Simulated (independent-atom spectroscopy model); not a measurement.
## Mn₃H₂O₆: electron backscattering and penetration

Material: Mn₃H₂O₆, density 4.475 g/cm³ (from a DFT-relaxed cell). Monte Carlo simulation with 6000 electron tracks, free-atom Dirac elastic cross sections and the Joy-Luo stopping power; no straggling, secondaries or channelling.

Beam tilt 0° from the normal.

| beam (keV) | backscatter coefficient | mean exit energy / beam energy | depth holding 99 % of tracks (nm) | median deposition depth (nm) | radius holding 90 % of exits (nm) |
| --- | --- | --- | --- | --- | --- |
| 2 | 0.20 | 0.64 | 46 | 16 | 24 |
| 20 | 0.19 | 0.63 | 2000 | 700 | 1200 |
| 25 | 0.21 | 0.63 | 2900 | 1000 | 1700 |

Run: 1.6 s of CPU time on 1 thread of Intel(R) Xeon(R) Processor @ 2.60GHz (shared host), peak memory 0.87 GiB.
